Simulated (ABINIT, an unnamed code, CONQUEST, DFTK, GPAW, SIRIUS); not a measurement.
# One calculation of RbAu, 7 ways

```
Au Rb
1.0
     4.09800    0.00000    0.00000
     0.00000    4.09800    0.00000
     0.00000    0.00000    4.09800
Au Rb
1 1
Direct
  0.00000 0.00000 0.00000
  0.50000 0.50000 0.50000
```

Alike in all runs: task single point; functional PBEsol; k mesh 7 × 7 × 7; occupations fermi-dirac, width 0.05 eV; no spin polarisation; no spin-orbit coupling. Pressure is positive in compression and, in plane waves, holds the error of the finite cutoff, which the unnamed code's Pulay term estimates and takes out.

| program and potentials | plane-wave cutoff (eV) | notes | pressure (GPa) |
| --- | --- | --- | --- |
| unnamed code, unnamed-code PAW | 420 | potentials made for PBE, which the unnamed code adapts in part; 14 valence electrons an atom on average | -0.79 |
| GPAW, PAW data sets generated for this functional | 600 | 10 valence electrons an atom on average | -0.73 |
| DFTK, PseudoDojo SR PBEsol 0.4.1 standard (PBEsol) | 1034 | 14 valence electrons an atom on average | -0.81 |
| CONQUEST, PseudoDojo NC PBEsol, DZP, grid cutoff 120 Ha | - | atomic basis; 14 valence electrons an atom on average | -0.63 |
| ABINIT, PseudoDojo NC SR PBEsol v0.4.1 standard | 1034 | 14 valence electrons an atom on average | -0.81 |
| SIRIUS, PseudoDojo 0.4.1 PBEsol standard (scalar relativistic) | 1054 | 14 valence electrons an atom on average | -0.80 |
| unnamed code, all-electron LAPW, scalar-relativistic | - | - | -0.79 |

The pressure spans -0.81 (ABINIT, PseudoDojo NC SR PBEsol v0.4.1 standard) to -0.63 GPa (CONQUEST, PseudoDojo NC PBEsol, DZP, grid cutoff 120 Ha), with all-electron results at -0.79. Rows in atomic bases carry the error of their basis and grid, which can be large.

The functional is the same throughout but for its coding, so the spread measures potentials, basis and numerics; runs on potential files found faulty are left out.

Wall time of the runs: PBEsol single point in the unnamed code (2 runs, 2 atoms), 1.1 to 6.2 s each on one thread. Each time covers all that its run computed. The hosts were shared, and the unnamed code was a development build.
